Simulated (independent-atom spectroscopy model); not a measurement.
# Photoelectron survey of Tl₆SeI₄

Material: Tl₆SeI₄, density 6.685 g/cm³ (from a DFT-relaxed cell). Peak areas are calculated for a homogeneous solid (computed cross sections, dipole angular factors, TPP-2M paths, tabulated binding energies of the elements, no chemical shifts). The TPP-2M gap parameter is set to 0, which shortens the paths if the solid is an insulator. Listed are full shells bound by more than 14 eV, with kinetic energy above 150 eV and area above 1 % of the strongest (a doublet is listed only if both partners pass the cuts on binding and kinetic energy, and then whole if its stronger partner passes 1 %); Auger lines and the 2s levels of N, O and F are left out, and shallow levels are bands in real solids.

Conditions: photon energy 1486.7 eV, 90° between source and analyser.

```csv
binding energy (eV),assignment,relative intensity
48.9,I 4d5/2,15.4
50.6,I 4d3/2,10.7
54.6,Se 3d5/2,2.0
55.5,Se 3d3/2,1.4
73.5,Tl 5p3/2,12.2
94.6,Tl 5p1/2,4.9
117.8,Tl 4f7/2,100.0
122.2,Tl 4f5/2,78.4
123.0,I 4p,21.8
136.0,Tl 5s,5.2
160.7,Se 3p3/2,4.7
166.5,Se 3p1/2,2.4
186.0,I 4s,6.3
229.6,Se 3s,2.3
385.0,Tl 4d5/2,95.8
405.7,Tl 4d3/2,62.8
609.5,Tl 4p3/2,41.2
619.3,I 3d5/2,82.0
630.8,I 3d3/2,56.1
720.5,Tl 4p1/2,12.7
846.2,Tl 4s,11.3
875.0,I 3p3/2,37.1
931.0,I 3p1/2,16.4
1072.0,I 3s,10.5
```

Question: How do the shares of the listed intensity compare with the atomic fractions?

Answer: Tl: 61.2 % of the intensity, 54.5 % of the atoms; I: 36.9 % of the intensity, 36.4 % of the atoms; Se: 1.9 % of the intensity, 9.1 % of the atoms. Subshell cross sections and mean free paths differ from peak to peak.
